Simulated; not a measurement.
# ZrS3 in 6 trial structures

ZrS3 was placed in 6 structures, taken from a database of computed structures, borrowed from other compounds or built from prototypes, and relaxed with PBEsol and then r2SCAN+rVV10 in a PAW code, symmetry kept. Energies are static, from a final single point; gaps are the least over its mesh and special points. Computed values for non-magnetic cells; some structures come from databases, others from prototypes and may be hypothetical.

```tsv
start	ends in	volume (Å³/atom)	energy, r2SCAN+rVV10 (meV/atom)	gap, r2SCAN+rVV10 (eV)	shaken (PBEsol)
TiPt3 type (No. 194)	P6_3/mmc	16.93	889	metal	falls 716 meV
GdF3 type (No. 225)	Fm-3m	16.81	993	metal	not tested
SrP3 type (No. 12)	C2/m	20.75	456	0.48	falls 255 meV
database cell P2_1/m (8 atoms)	P2_1/m	20.93	0	1.45	returns (8 atoms)
ReO3 type (No. 167)	R-3m	29.32	795	metal	returns (8 atoms)
AlCl3 type (No. 12)	C2/m	20.35	293	0.74	returns (8 atoms)
```
Energies count from the lowest cell; the last column tells what a randomly displaced small cell does when relaxed without symmetry, which tests only the distortions that fit it.

Of the symmetric cells the lowest is the one started from database cell P2_1/m (8 atoms), which ends in P2_1/m (No. 11), 293 meV an atom below the next (AlCl3 type (No. 12)). With PBEsol some shaken cells land within 15 meV an atom of the lowest symmetric one. Other structures, not tried here, could lie lower.

The falls are PBEsol's, in meV an atom on the shaken cell's own mesh; a cell that falls isn't a minimum, and its place in the table may change once it distorts.

The cells in order of energy (the first three):
- database cell P2_1/m (8 atoms): P2_1/m, 20.93 Å³ an atom. Around Zr lie 8 S at 2.61–2.73 Å; around S lie 1 S at 2.07 Å and 2 Zr at 2.62 Å; around S lie 4 Zr at 2.61–2.73 Å; around S lie 1 S at 2.07 Å and 2 Zr at 2.61 Å.
- AlCl3 type (No. 12): C2/m, 20.35 Å³ an atom. Zr has 8 S at 2.46–2.75 Å; S has 2 Zr at 2.46 Å; S has 1 S at 2.16 Å and 3 Zr at 2.75 Å.
- SrP3 type (No. 12): C2/m, 20.75 Å³ an atom. Around Zr lie 8 S at 2.42–3.07 Å; around S lie 2 S at 2.40 Å and 2 Zr at 2.42–2.71 Å; around S lie 1 S at 2.40 Å and 3 Zr at 2.61–3.07 Å.

The lowest symmetric cell:
```xyz
8
Lattice="5.1515 0.0000 0.0059 0.0000 3.6378 0.0000 -1.1712 0.0000 8.9339" Properties=species:S:1:pos:R:3 pbc="T T T"
Zr    0.7001    2.7284    5.8498
Zr    3.2803    0.9095    3.0900
S     4.3034    2.7284    1.5098
S    -0.3231    0.9095    7.4300
S     0.7015    0.9095    3.9817
S     3.2788    2.7284    4.9581
S     1.7457    0.9095    7.4041
S     2.2346    2.7284    1.5357
```

Wall-clock times with 4 to 8 atoms in the input: r2SCAN+rVV10 single point (6 runs), 9.3 to 28 s each; PBEsol relaxation (11 runs), 12 s to 11 min each; r2SCAN+rVV10 relaxation (6 runs), 37 to 89 s each. They ran on 2 to 4 threads of various AMD EPYC, Arm Neoverse and Intel Xeon processors. Launch command of the longest: `dft run input.yaml --threads 4 --pin off --max-ram 4608MiB --backend cpu --events-out ev --progress --plain --runs-dir out`. The times give a sense of scale, and aren't a controlled comparison. The hosts were shared, so the times are rough. The program was a development build.
